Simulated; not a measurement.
Nb₂N:
Space group P-3m1 (No. 164); a = 3.1154 Å, b = 3.1154 Å, c = 4.7979 Å, α = 90.00°, β = 90.00°, γ = 120.00°

| atom | site | symmetry | x | y | z |
|---|---|---|---|---|---|
| Nb | 2d | 3m. | 0.6667 | 0.3333 | 0.2542 |
| N | 1b | -3m. | 0.0000 | 0.0000 | 0.5000 |

This is the PBEsol-relaxed structure.

**Question.** All from the unnamed program at the PBEsol level (PAW), unless another level is named. Estimate the electronic character.

**Answer.** metallic (no gap).

**Question.** What about the formation energy from the elements (no fitted shifts)?

**Answer.** -0.94 eV/atom.

**Question.** What about the density of states at the Fermi level?

**Answer.** 0.36 states/eV per atom (mean over ±0.08 eV).

The first step of the workflow began from a Materials Project structure, measured or hypothetical; the Crystallography Open Database copy checked does not list it. Its standing as an ambient phase is unchecked. The PBEsol relaxation kept the symmetry of its start; its stability against distortions is not shown here. No spin polarisation was allowed. With an odd number of electrons in the cell and no spin polarisation, the count alone makes it a metal. The references are the lowest solids computed at this level, not always the standard phases (solids in place of the gases). Scalar-relativistic: spin–orbit coupling is off unless named, which matters more the heavier the elements.

Potentials: the later of the program's two PAW sets.
